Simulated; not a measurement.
Sc2Al (MoSi2 or CaC2 type, space group No. 139) at seven volumes, DFT-PBEsol with PAW potentials, shape and atoms relaxed at each. One row is withheld.

| V (Å³/atom) | P (GPa) |
|---|---|
| 18.760 | 7.97 |
| 19.378 | 4.94 |
| 19.997 | ? |
| 20.615 | 0.00 |
| 21.234 | -2.00 |
| 21.852 | -3.74 |
| 22.471 | -5.25 |

Problem. Fit the shown pressures and predict the withheld one.

Solution. P = (3/2)B₀(x^(7/2) − x^(5/2))[1 + (3/4)(B′ − 4)(x − 1)] with x = (V₀/V)^(2/3). Least squares on the six rows gives V₀ = 20.615 Å³/atom, B₀ = 71.3 GPa, B′ = 3.63. At V = 19.997, x = 1.0205 and P = 2.29 GPa. The run itself gave 2.30 GPa.

Space group I4/mmm (MoSi2 or CaC2 type). A made-up cell: these elements were put on the sites of a structure type; neither database checked (COD, Materials Project) lists it. Its standing as an ambient phase is unchecked. The PBEsol relaxation kept the symmetry of its start; its stability against distortions is not shown here. No spin polarisation was allowed.

Potentials: the earlier of the program's two PAW sets. The files were generated under PBE; for other functionals the program regenerates the frozen cores, and for LDA and PBEsol the local potential too.
